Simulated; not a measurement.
SiO2:
```
CELL_PARAMETERS angstrom
      2.44940    -4.40154     0.00000
      2.44940     4.40154     0.00000
      0.00000     0.00000     8.13527
ATOMIC_POSITIONS crystal
  Si 0.43304 0.76064 0.06280
  Si 0.56696 0.23936 0.56280
  Si 0.76064 0.43304 0.93720
  Si 0.23936 0.56696 0.43720
  O  0.12903 0.56803 0.94813
  O  0.87097 0.43197 0.44813
  O  0.56803 0.12903 0.05187
  O  0.43197 0.87097 0.55187
  O  0.65407 0.34593 0.75000
  O  0.34593 0.65407 0.25000
  O  0.30239 0.30239 0.50000
  O  0.69761 0.69761 0.00000
```

x, y and z are the axes in which the lattice vectors are written.

Question: Give the high-frequency dielectric tensor and the Born effective charge tensors of the independent atoms from DFPT, LDA in a plane-wave PAW code.

Answer: 
ε∞:
```
2.26  0.00  0.00
0.00  2.26  0.00
0.00  0.00  2.26
```
Z* of atom 1 (Si), rows: field, columns: displacement, in e:
```
 3.33   0.24   0.15
-0.20   3.33   0.00
-0.37  -0.06   3.38
```
Z* of atom 5 (O), rows: field, columns: displacement, in e:
```
-2.22   0.75  -0.47
 0.72  -1.48   0.26
-0.48   0.28  -1.29
```
Z* of atom 9 (O), rows: field, columns: displacement, in e:
```
-1.14   0.00  -0.38
 0.00  -1.02   0.00
-0.62   0.00  -3.00
```
Z* of atom 11 (O), rows: field, columns: displacement, in e:
```
-1.09   0.00   0.00
 0.00  -2.69   0.56
 0.00   0.56  -1.18
```

Space group C222_1. The first step of the workflow began from a Materials Project structure, measured or hypothetical; the Crystallography Open Database files this formula in space group No. 20, but the cells were not matched. It is not the phase usual at ambient conditions (space group No. 92, 152, 154). The LDA relaxation kept the symmetry of its start; phonons show weakly imaginary modes.

Potentials: the later of the program's two PAW sets.
